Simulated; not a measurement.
# Coordination and 17O quadrupole coupling in Sr5CaAl2O8F2

Cell: a computed structure from the Materials Project (it need not be an observed phase), atoms as given.

```
Sr Ca Al O F
1.0
     0.00000    5.60311    4.75982
     4.81865    0.00000    4.75982
     4.81865    5.60311    0.00000
Sr Ca Al O F
5 1 2 8 2
Direct
  0.25229 0.25229 0.24771
  0.75229 0.75229 0.74771
  0.16487 0.16487 0.83513
  0.33143 0.66838 0.66857
  0.66838 0.33143 0.33163
  0.82546 0.82546 0.17454
  0.25101 0.75087 0.24913
  0.75087 0.25101 0.74899
  0.50438 0.21016 0.78984
  0.79254 0.50052 0.49948
  0.00390 0.99246 0.29049
  0.28685 0.70951 0.00754
  0.50052 0.79254 0.20746
  0.21016 0.50438 0.49562
  0.99246 0.00390 0.71315
  0.70951 0.28685 0.99610
  0.99616 0.50692 0.00384
  0.50692 0.99616 0.49307
```

Atoms are numbered from 1 in the order listed; like atoms form one site, named after its first atom.

All values are calculated (DFT, r2SCAN, plane waves and PAW, scalar-relativistic, 500 eV cutoff, Γ-centred 4×4×4 k-points, Fermi–Dirac smearing 0.02 eV), not measured.

Q(17O) = -25.58 mb.

Problem. Order the O environments from the weakest to the strongest quadrupole coupling.
A. O11: 1 Al at 1.79 Å; also 4 Sr at 2.46–2.88 Å, 1 Ca at 2.70 Å
B. O10: 1 Al at 1.81 Å; also 1 Ca at 2.36 Å, 4 Sr at 2.69–2.86 Å
C. O9: 1 Al at 1.79 Å; also 5 Sr at 2.46–2.85 Å

Solution. A (1.23 MHz, η = 0.46), C (1.40 MHz, η = 0.19), B (1.60 MHz, η = 0.43).

The largest force is 0.3 eV/Å, so the atoms aren't at the calculated equilibrium and relaxing them would move these values.

Time and hardware: the run behind this (18 atoms in its input) needed 2.2 min of wall time on one thread of Intel Xeon Platinum 8259CL (Skylake/Cascade Lake). Command: `dft run input.yaml --threads 1 --pin off --max-ram 2560MiB --backend cpu --events-out ev --progress --plain --runs-dir out`. The host was shared with other jobs. The program was a development build.
